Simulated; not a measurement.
SiGe3:
Space group P-4m2 (No. 115); a = 3.9665 Å, b = 3.9665 Å, c = 5.5942 Å, α = 90.00°, β = 90.00°, γ = 90.00°

```
atom  site  symmetry       x       y       z
----  ----  --------  ------  ------  ------
Si      1a      -4m2  0.0000  0.0000  0.0000
Ge      2g      2mm.  0.5000  0.0000  0.2441
Ge      1c      -4m2  0.5000  0.5000  0.5000
```

Relaxed with PBEsol.

Question: Decompose the optical modes at the zone centre into irreducible representations, and say which are infrared and Raman allowed.

Answer: Point group -42m: Γ_opt = A1 + 2B2 + 3E. Infrared: B2, E. Raman: A1, B2, E.

Question: Assign frequencies (DFPT, plane-wave PAW PBEsol; without the LO–TO term).

Answer: E 82, A1 234, B2 266, E 277, E 389, B2 392 cm⁻¹.

Subscripts of B labels follow the axes of the standard setting.

The start of the workflow was typed in or built on a structure type; neither database checked (COD, Materials Project) lists it. Its standing as an ambient phase is unchecked. The PBEsol relaxation kept the symmetry of its start; of distortions, only those at the zone centre were tested.

Potentials: the earlier of the program's two PAW sets. The files were generated under PBE; for other functionals the program regenerates the frozen cores, and for LDA and PBEsol the local potential too.
